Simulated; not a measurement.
### Question
Each is relaxed and computed with PBE (plane waves, PAW). Which is the only metal?
A) KBr, rock salt
B) MgS, rock salt
C) BN, Immm (B on 2a, N on 2b)
D) HfB, rock salt

### Answer
D, HfB, rock salt. HfB: metal; BN: gap 3.83 eV; MgS: gap 2.76 eV (indirect); KBr: gap 4.31 eV (direct). Constructed cells (a structure type filled with these elements, in neither database checked): BN, Immm (B on 2a, N on 2b). Not the usual ambient phase: BN, Immm (B on 2a, N on 2b). Standing as an ambient phase not checked: HfB, rock salt. All cells were relaxed under the symmetry of their starts (and spin orders); stability against distortions was not tested throughout. Rows with no word on spin ran without spin polarisation. Spin–orbit coupling is left out wherever it is not named.

Potentials: the later of the program's two PAW sets.
